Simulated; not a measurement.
**Ga₂Cu and its competing phases**

The calculation used an electronic-structure code, DFT PBE, scalar-relativistic, plane waves, PAW. All cells share a 420 eV cutoff and Γ-centred k meshes spaced at most about 0.3 Å⁻¹ (about 0.25 or finer for metals, 2π included). No spin polarisation.

Energies over the elements count from the elements' standard structures at the same level, with no fitted energy shifts.

All energies are static (0 K, no zero-point motion).

The competitors are the elements and 3 reference phases of this chemical system (from databases or known types: Ga2Cu, Ga4Cu9, GaCu3), relaxed at the same level; other known phases may be missing.

The candidate was reached from: random cell.

```
Ga Cu
1.0
     4.54981    0.00000    0.00000
    -2.27490    3.94025    0.00000
     0.00000    0.00000    2.84766
Ga Cu
2 1
Direct
  0.33333 0.66667 0.00000
  0.66667 0.33333 0.00000
  0.00000 0.00000 0.00000
```

Q: Where does it stand against these competitors?

A: Not the lowest form: another structure of the same formula lies lower. Its formation energy is 0.129 eV/atom. The lowest competing phase at this composition is this:

```tsv
phase	space group	source	share of atoms	ΔE_f (eV/atom)
Ga2Cu	P4/mmm (No. 123)	COD	1.0000	-0.080
```

The candidate lies 0.21 eV/atom above this phase. The candidate matches no cell in the subsets of the Crystallography Open Database and the Materials Project at hand. A phase this far over the hull is unlikely to be made.
